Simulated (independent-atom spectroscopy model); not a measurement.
Model calculation of the specular X-ray reflectivity by Parratt recursion with Névot-Croce roughness and Henke factors; no beam divergence or background; θ is the grazing angle of incidence, not 2θ. Photon energy 8047.8 eV (λ = 1.5406 Å).

**Question.** A film of GaN lies on Si (density 2.33 g/cm³, roughness 0.91 nm). What thickness, density and surface roughness give this curve?

```csv
θ (°),log₁₀ R
0.09,-0.01
0.13,-0.01
0.17,-0.01
0.21,-0.02
0.25,-0.02
0.29,-0.04
0.33,-0.17
0.37,-1.25
0.41,-0.91
0.45,-1.94
0.49,-1.55
0.53,-1.59
0.57,-2.39
0.61,-2.18
0.65,-2.02
0.69,-2.45
0.73,-2.87
0.77,-2.47
0.81,-2.55
0.85,-3.07
0.89,-3.05
0.93,-2.82
0.97,-3.01
1.01,-3.43
1.05,-3.28
1.09,-3.17
1.13,-3.38
1.17,-3.67
1.21,-3.53
1.25,-3.48
1.29,-3.69
1.33,-3.87
1.37,-3.77
1.41,-3.76
1.45,-3.94
1.49,-4.06
1.53,-4.00
1.57,-4.02
1.61,-4.17
1.65,-4.24
```

**Answer.** The curve was made with thickness 27.5 nm, density 5.74 g/cm³ and roughness 0.28 nm. In a fit the fringe spacing fixes the thickness, the fringe contrast, and the critical angle where the film's is the higher one, the density, and the decay at high angle the roughness. Three successive clear minima on this grid, from 1.17° to 1.49°, give λ/(2Δsin θ) ≈ 28 nm without a refraction correction.
